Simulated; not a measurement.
## RaB in the WC-type structure

Method: PBEsol, scalar-relativistic; no spin polarisation; PAW, 600 eV, Γ-centred 8×8×8 mesh, 0.05 eV Gaussian smearing; PAW files: the program's generated set soft_2.

```cif
data_structure
_symmetry_space_group_name_H-M 'P-6m2'
_symmetry_Int_Tables_number 187
_cell_length_a 4.2809
_cell_length_b 4.2809
_cell_length_c 3.6807
_cell_angle_alpha 90.000
_cell_angle_beta 90.000
_cell_angle_gamma 120.000
_cell_volume 58.42
loop_
_atom_site_label
_atom_site_type_symbol
_atom_site_symmetry_multiplicity
_atom_site_Wyckoff_symbol
_atom_site_fract_x
_atom_site_fract_y
_atom_site_fract_z
_atom_site_occupancy
Ra1 Ra 1 a 0.00000 0.00000 0.00000 1
B1 B 1 f 0.66667 0.33333 0.50000 1
```

This is a trial structure made by placing the elements on a prototype's sites, so it needn't be the stable form.

The cell above was scaled in volume, and shape and atoms were relaxed at each volume within its symmetry. Energies are counted from the cell above.

Cell and atoms are those of this level's equilibrium.

```csv
V (Å³/atom),ΔE (meV/atom),P (GPa)
28.04,4.5,1.31
28.62,1.0,0.62
29.21,0.0,0.00
29.79,1.1,-0.55
30.38,4.1,-1.03
```

Q: What do the points give for the equilibrium volume, the bulk modulus and its pressure derivative (third-order Birch–Murnaghan)?

A: V0 = 29.18 Å³/atom, B0 = 29 GPa, B0′ isn't fixed: the energies give 6.0, and a fit of the pressures differs by over 0.35.

B0·V0 = 29.2 GPa × 29.18 Å³ = 5.31 eV/atom sets the scale: near the minimum ΔE ≈ ½ B0 V0 x², with x = V/V0 − 1, and a pressure of 0.29 GPa squeezes the volume by about 1 %. At the ends of the curve: x = −3.9 % predicts 4.1 meV/atom and the run gives 4.5; x = +4.1 % predicts 4.5 meV/atom and the run gives 4.1. The lopsidedness is anharmonic: atoms resist being pushed together more than being pulled apart.

No spin–orbit coupling, a notable omission for heavy elements. The cell is a metal with an odd number of electrons, and spin polarisation wasn't tried.

Wall-clock times with 2 atoms in the input, where recorded: PBEsol fixed-volume relaxation (4 runs), 8.5 to 14 s each; PBEsol single point, 22 s. They ran on 4 threads of Arm Neoverse N1. Launch command: `dft run input.yaml --threads 4 --pin off --max-ram 4096MiB --backend cpu --events-out ev --progress --plain --runs-dir out`. Each time covers all that its run computed. The hosts were shared, and the program was a development build.
